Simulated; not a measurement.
The relaxed structure here is a generated cell of GaCuSe2: the first start was made by a random draw of sites in a space group, and the end was not matched to a known phase here, so it may be hypothetical. Known forms of GaCuSe2 include space group No. 122.

The end point of a relaxation of GaCuSe2. Space group P321 (No. 150). All values below come from r2SCAN (plane waves to 500 eV, PAW, scalar-relativistic).

```cif
data_Cu2Ga2Se4
_chemical_formula_sum 'Cu2 Ga2 Se4'
_space_group_name_H-M_alt 'P321'
_space_group_IT_number 150
_space_group_name_Hall 'P 3 2"'
_cell_length_a 6.90344
_cell_length_b 6.90344
_cell_length_c 5.07900
_cell_angle_alpha 90.000
_cell_angle_beta 90.000
_cell_angle_gamma 120.000
loop_
_atom_site_label
_atom_site_type_symbol
_atom_site_symmetry_multiplicity
_atom_site_Wyckoff_symbol
_atom_site_fract_x
_atom_site_fract_y
_atom_site_fract_z
_atom_site_occupancy
Cu1 Cu 2 d 0.33333 0.66667 0.22149 1
Ga1 Ga 2 d 0.66667 0.33333 0.31822 1
Se1 Se 3 e 0.00000 0.62230 0.00000 1
Se2 Se 1 a 0.00000 0.00000 0.00000 1
```

For GaCuSe2, the volume per atom is 26.20 Å³, the band gap is zero (metallic) and the density of states at the Fermi level comes out as about 0.16 states/eV/atom (0.05 eV Fermi–Dirac broadening, 8×8×9 k-mesh). The shortest distances is Cu–Ga 2.34 Å; Cu–Se 2.44 Å; Se–Se 2.61 Å; Ga–Se 2.70 Å and the k-mesh is 8×8×9.

Band energies at high-symmetry points (eV from the Fermi level; labels of this space group; no spin-orbit coupling), from −5 eV up to 4.6 eV:

```tsv
point	energies
Γ	-4.47 -4.47 -3.63 -3.63 -3.14 -3.12 -3.12 -2.93 -2.93 -2.79 -2.69 -2.69 -2.01 -1.76 -1.69 -1.50 -1.50 0.49 0.79 0.79 2.01 2.01 3.67 4.09 4.09 4.53
M	-4.90 -4.82 -4.66 -3.94 -3.75 -3.58 -3.17 -3.06 -3.03 -2.98 -2.76 -2.75 -2.58 -2.38 -2.18 -1.97 -1.60 -1.38 0.29 0.84 1.30 1.59 2.42 2.95 3.84 4.22
K	-4.79 -4.79 -4.68 -4.08 -3.76 -3.44 -3.44 -3.12 -2.96 -2.96 -2.93 -2.56 -2.56 -2.21 -2.21 -2.04 -1.95 -1.17 0.14 0.14 1.70 1.95 1.95 3.45 3.45
A	-4.49 -4.49 -4.22 -4.22 -3.87 -3.76 -3.07 -3.07 -2.83 -2.83 -2.60 -2.60 -2.56 -2.30 -1.39 -1.39 0.37 0.90 0.90 1.29 1.29 2.03
L	-4.80 -4.52 -3.91 -3.84 -3.66 -3.18 -3.09 -2.92 -2.88 -2.63 -2.57 -2.33 -1.81 -1.49 -1.32 -0.96 0.37 0.96 2.37 2.49 2.88 3.14 3.65 3.90
H	-4.79 -4.66 -3.85 -3.85 -3.78 -3.12 -3.12 -2.96 -2.94 -2.48 -2.48 -1.94 -1.73 -1.47 -1.46 -1.46 0.22 0.22 2.95 2.95 3.04 3.30 3.67 3.67
```

No spin polarisation in the result.

The run could not lose the symmetry of its start: the end is stationary, and may be a saddle point rather than a minimum.
